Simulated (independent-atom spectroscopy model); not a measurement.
Model calculation of the specular X-ray reflectivity by Parratt recursion with Névot-Croce roughness and Henke factors; no beam divergence or background; θ is the grazing angle of incidence, not 2θ. Photon energy 6930.3 eV (λ = 1.7890 Å).

Question: A film of VO₂ lies on GaN (density 6.15 g/cm³, roughness 0.87 nm). What thickness, density and surface roughness give this curve?

```
θ (°)  log₁₀ R
  0.1    -0.02
 0.15    -0.03
  0.2    -0.05
 0.25    -0.07
  0.3    -0.10
 0.35    -0.20
  0.4    -2.72
 0.45    -1.30
  0.5    -1.36
 0.55    -1.60
  0.6    -1.95
 0.65    -2.38
  0.7    -2.68
 0.75    -2.67
  0.8    -2.60
 0.85    -2.62
  0.9    -2.73
 0.95    -2.93
    1    -3.18
 1.05    -3.43
  1.1    -3.53
 1.15    -3.50
  1.2    -3.47
 1.25    -3.50
  1.3    -3.60
 1.35    -3.75
  1.4    -3.94
 1.45    -4.10
  1.5    -4.18
 1.55    -4.18
  1.6    -4.18
 1.65    -4.22
  1.7    -4.30
 1.75    -4.42
  1.8    -4.56
 1.85    -4.68
  1.9    -4.75
 1.95    -4.79
    2    -4.82
 2.05    -4.86
  2.1    -4.94
 2.15    -5.03
  2.2    -5.14
 2.25    -5.23
  2.3    -5.31
 2.35    -5.37
  2.4    -5.42
 2.45    -5.47
  2.5    -5.54
 2.55    -5.63
```

Answer: The curve was made with thickness 12.4 nm, density 4.48 g/cm³ and roughness 0.48 nm. In a fit the fringe spacing fixes the thickness, the fringe contrast the density (the film is lighter than the substrate, whose critical angle can dominate), and the decay at high angle the roughness. Three successive clear minima on this grid, from 0.4° to 1.1°, give λ/(2Δsin θ) ≈ 15 nm without a refraction correction.
